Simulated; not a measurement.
HfAs4Ge2:
```
CELL_PARAMETERS angstrom
      3.87047     0.00000     0.00000
     -1.93524     3.35193     0.00000
      0.00000     0.00000    46.00000
ATOMIC_POSITIONS crystal
  As 0.33333 0.66667 0.39041
  Ge 0.66667 0.33333 0.41446
  As 0.66667 0.33333 0.46722
  Hf 0.00000 0.00000 0.50000
  As 0.33333 0.66667 0.53278
  Ge 0.33333 0.66667 0.58554
  As 0.66667 0.33333 0.60959
```
The layer is periodic in x and y and isolated along z.

Relaxed with PBE. Special points in fractions of this cell's reciprocal vectors: Γ (0.000, 0.000, 0.000); M (0.500, 0.000, 0.000); K (0.333, 0.333, 0.000).

Q: List the band energies nearest the Fermi level at these points for plane-wave PAW PBE with spin–orbit coupling.

A: In eV from the Fermi level; about four levels below and three above (degenerate sets whole), none deeper than 8.9 eV; points with the same levels are listed once.

```json
[
 {"k": "Γ", "below": "-1.16 -1.16 -1.06 -1.06", "above": "0.13 0.13 0.38 0.38"},
 {"k": "M", "below": "-0.54 -0.54 -0.26 -0.26", "above": "0.70 0.70 1.14 1.14"},
 {"k": "K", "below": "-1.80 -1.80 -1.64 -1.64", "above": "1.02 1.02 1.19 1.19"}
]
```

Space group P-3m1 (MA2Z4 (octahedral core, outer Z over the far inner Z)-type). The layer was typed in or built on a layer type; whether it exists free-standing was not checked. The cell was relaxed with PBE under the symmetry of its start; whether a distortion lowers the energy is not shown. No spin polarisation was allowed.

Potentials: the later of the program's two PAW sets.
